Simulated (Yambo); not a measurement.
```xyz
12
Lattice="2.5224 -4.3335 0.0000 2.5224 4.3335 0.0000 -0.2390 0.0000 8.3166" Properties=species:S:1:pos:R:3 pbc="T T T"
O      3.1096     1.4907     0.2039
O      2.9901    -1.4907     4.3622
O      3.1304     0.4360     2.6151
O      3.0108    -0.4360     6.7734
O      1.3308    -1.4144     2.2870
O      1.2113     1.4144     6.4453
O      1.2148    -2.2937     6.1090
O      1.3343     2.2937     1.9507
Si     2.7289    -1.7743     5.9191
Si     2.8484     1.7743     1.7608
Si     2.7114     1.1349     6.9650
Si     2.8309    -1.1349     2.8067
```

The geometry is that of Materials Project entry mp-555235, symmetrised and not relaxed again.

Problem. Where are the main features of Im ε from RPA with local fields on PBEsol bands (Yambo; 4×4×2 mesh, 138 bands, 3 Ry local-field block, 0.2 eV broadening; field along y)?

Solution. Peaks at 9.9 eV (2.4), 12.4 eV (1.7), 13.4 eV (1.7), 14.8 eV (1.8), heights in brackets. Peak heights and small wiggles depend on the k mesh. Convergence of the RPA response with its 4×4×2 mesh was not tested. No excitonic effects at this level. 

This is not the ordinary phase of the substance.
